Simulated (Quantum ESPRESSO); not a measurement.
K2LiAlH6, space group R-3m (No. 166):

```
AlK2LiH6
1.0
    2.77420     1.60169     9.01453
   -2.77420     1.60169     9.01453
    0.00000    -3.20337     9.01453
K Li Al H
4 2 2 12
Direct
  0.12710   0.12710   0.12710
  0.87290   0.87290   0.87290
  0.28652   0.28652   0.28652
  0.71348   0.71348   0.71348
  0.40787   0.40787   0.40787
  0.59213   0.59213   0.59213
  0.00000   0.00000   0.00000
  0.50000   0.50000   0.50000
  0.18840   0.18840   0.73502
  0.81159   0.81160   0.26498
  0.73502   0.18840   0.18840
  0.26498   0.81159   0.81159
  0.18840   0.73502   0.18840
  0.81159   0.26498   0.81159
  0.39505   0.39505   0.82787
  0.60495   0.60495   0.17213
  0.82787   0.39505   0.39505
  0.17213   0.60495   0.60495
  0.39505   0.82787   0.39505
  0.60495   0.17213   0.60495
```
Geometry: a computed entry of the Materials Project; it was not checked against measured cells. It is K2LiAlH6 in R-3m; whether this form has been observed was not checked. Stability against distortions was not tested.

```json
[
 {"site": "K1", "Wyckoff letter": "c", "site symmetry": "3m"},
 {"site": "K2", "Wyckoff letter": "c", "site symmetry": "3m"},
 {"site": "Li", "Wyckoff letter": "c", "site symmetry": "3m"},
 {"site": "Al1", "Wyckoff letter": "a", "site symmetry": "-3m"},
 {"site": "Al2", "Wyckoff letter": "b", "site symmetry": "-3m"},
 {"site": "H1", "Wyckoff letter": "h", "site symmetry": "m"},
 {"site": "H2", "Wyckoff letter": "h", "site symmetry": "m"}
]
```

Cores are frozen. Against all-electron runs on small test molecules, this scheme's |Vzz| missed by +10 % on K, −7 % on Al, −3 to +1 % on H.

### Question
Where does symmetry force the field gradient to vanish or to be axial, and what does a PBE PAW density (pw.x of a modified build of Quantum ESPRESSO, JTH datasets) with the all-electron reconstruction of Petrilli and co-workers give?

### Answer
| site | by symmetry | Vzz (a.u.) | η_Q |
|---|---|---|---|
| K1 | axial, η = 0 (an axis of order 3 or more) | under 0.02 | – |
| K2 | axial, η = 0 (an axis of order 3 or more) | 0.055 | 0.00 |
| Li | axial, η = 0 (an axis of order 3 or more) | under 0.02 | – |
| Al1 | axial, η = 0 (an axis of order 3 or more) | under 0.02 | – |
| Al2 | axial, η = 0 (an axis of order 3 or more) | -0.076 | 0.00 |
| H1 | η is free | 0.066 | 0.03 |
| H2 | η is free | 0.053 | 0.25 |
